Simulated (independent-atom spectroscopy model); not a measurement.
Calculated thin-foil intensities (RBEB ionisation, xraylib yields and rates) for an ideal detector. Only a fixed set of main lines is modelled (Kα, Kβ; from Sc Lℓ, Lη, Lα, Lβ1-4,6,15, Lγ1-3; from Gd Mα and Mβ, which are rough), and Siegbahn partners within 80 eV are merged at their weighted mean. Lines under 0.5 % are left out. Conditions: 300 keV beam, spectrum up to 20 keV.

Task: Which composition gives this spectrum?

```tsv
energy (keV)	relative intensity
0.392	5.1
0.446	9.1
0.454	3.0
0.511	36.0
0.518	12.6
0.590	3.2
4.950	100.0
5.427	13.2
```

In this model the signal per atom, relative to the largest, is 0.410 for the peak at 0.392, 1.00 for the peak at 4.950.

A. V₂N
B. VN₂
C. V₁₀N₃
D. V₈N

Result: D. Assignments: 0.392 N Kα1,2, 0.446 V Lℓ, 0.454 V Lη, 0.511 V Lα1,2, 0.518 V Lβ1, 0.590 V Lβ3,4, 4.950 V Kα1,2, 5.427 V Kβ1,3. Intensity over signal per atom gives N 5.1/0.410 ≈ 12, V 100.0/1.00 ≈ 100, in the ratio 1 : 8.
